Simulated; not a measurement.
**Question.** GeP3 in space group R-3m (No. 166; Ge on 6c, P on 18h) is relaxed with the unnamed program at the LDA level (PAW). What lattice parameters of the conventional cell result?

**Answer.** a = 6.997 Å, c = 9.475 Å.

**Question.** Give the free coordinates with the occupied sites.

**Answer.** In one choice of origin and axes:

```tsv
atom	site	symmetry	x	y	z
Ge	6c	3m	0.0000	0.0000	0.2628
P	18h	.m	0.1589	0.3177	0.0588
```

**Question.** Is it a metal or does it have a gap at this level?

**Answer.** No gap at this level.

The workflow started from an entry of the Crystallography Open Database (COD). Its standing as an ambient phase is unchecked. The cell was relaxed with LDA under the symmetry of its start; whether a distortion lowers the energy is not shown. A crystal of weakly bound layers computed without a dispersion correction: the cell and the soft elastic constants depend strongly on that. Spin–orbit coupling is left out wherever it is not named.

Potentials: the later of the program's two PAW sets.
